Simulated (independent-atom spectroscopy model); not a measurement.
SrCu₂Sb₂: photoelectron survey

Material: SrCu₂Sb₂, density 6.783 g/cm³ (from a DFT-relaxed cell). Simulated without chemical shifts from Dirac-Slater cross sections, dipole angular factors and TPP-2M paths; analyser transmission is flat. The TPP-2M gap parameter is set to 0, which shortens the paths if the solid is an insulator. Listed are full shells bound by more than 14 eV, with kinetic energy above 150 eV and area above 1 % of the strongest (a doublet is listed only if both partners pass the cuts on binding and kinetic energy, and then whole if its stronger partner passes 1 %); Auger lines and the 2s levels of N, O and F are left out, and shallow levels are bands in real solids.

Conditions: photon energy 1253.6 eV, 54.7° between source and analyser.

Peaks as binding energy (eV) (assignment, relative intensity): 20.1 (Sr 4p3/2, 2.1), 21.6 (Sr 4p1/2, 1.1), 32.1 (Sb 4d5/2, 16.3), 33.3 (Sb 4d3/2, 11.3), 38.9 (Sr 4s, 1.1), 75.1 (Cu 3p3/2, 13.7), 77.3 (Cu 3p1/2, 7.1), 95.6 (Sb 4p, 21.5), 122.5 (Cu 3s, 7.1), 134.2 (Sr 3d5/2, 13.6), 136.0 (Sr 3d3/2, 9.3), 153.2 (Sb 4s, 6.0), 270.0 (Sr 3p3/2, 15.1), 280.3 (Sr 3p1/2, 7.7), 358.7 (Sr 3s, 5.8), 528.2 (Sb 3d5/2, 100.0), 537.5 (Sb 3d3/2, 68.2), 766.4 (Sb 3p3/2, 38.2), 812.7 (Sb 3p1/2, 16.8), 932.7 (Cu 2p3/2, 57.6), 940.0 (Sb 3s, 9.6), 952.3 (Cu 2p1/2, 28.4), 1096.7 (Cu 2s, 11.0).

**Question.** How do the shares of the listed intensity compare with the atomic fractions?

**Answer.** Sb: 61.4 % of the intensity, 40.0 % of the atoms; Cu: 26.7 % of the intensity, 40.0 % of the atoms; Sr: 11.9 % of the intensity, 20.0 % of the atoms. Subshell cross sections and mean free paths differ from peak to peak.
